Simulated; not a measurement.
# A decomposition energy, worked out: Rb3HBr4

Level of theory: DFT PBE, scalar-relativistic, plane waves, PAW. Settings: cutoff 420 eV, Γ-centred meshes spaced at most about 0.3 Å⁻¹, and about 0.25 Å⁻¹ or finer for metals (2π included), Gaussian smearing. No spin polarisation.

The zero of energy is the elements' standard structures at the same level (H₂ as a molecule); no fitted shifts are applied. The references include crystalline Br.

All energies are static (0 K, no zero-point motion). Weakly bound directions are ill-defined at this level, which has no dispersion term (HBr Cmc2_1). A magnetic state wasn't ruled out in cells without spin, among them Rb3HBr4 Pm-3m. The reference form of Br is held partly by dispersion forces, which this level lacks. With hydrogen, zero-point motion can shift formation energies by some tens of meV/atom.

A trial structure of Rb3HBr4 (reached from: Mg3MnO4 type (Pm-3m); relaxed: space group Pm-3m (No. 221), a = 6.820 Å) has a formation energy of -0.906 eV/atom. At its composition the lowest mixture among the elements and 4 reference phases computed alike (others may be missing) consists of these:

```
       phase             source  ΔE_f (eV/atom)
HBr (Cmc2_1)  Materials Project          -0.256
RbBr (Fm-3m)      textbook type          -1.770
```

Question: Write the balanced decomposition and find its energy per atom, per formula unit and per mole of formula units.

Answer: Balancing Rb, H and Br gives Rb3HBr4 → HBr + 3 RbBr. The left side holds 8 atoms, and the products take 2/8 (HBr) and 6/8 (RbBr) of them. The mixture therefore lies at 2/8 × (-0.256) + 6/8 × (-1.770) = -1.392 eV/atom. The reaction energy is -1.392 − (-0.906) = -0.486 eV/atom. Times 8 atoms that is -3.888 eV per Rb3HBr4, and times 96.485 it is -375 kJ per mole of Rb3HBr4. Decomposition is downhill, so the trial structure is unstable against this mixture.
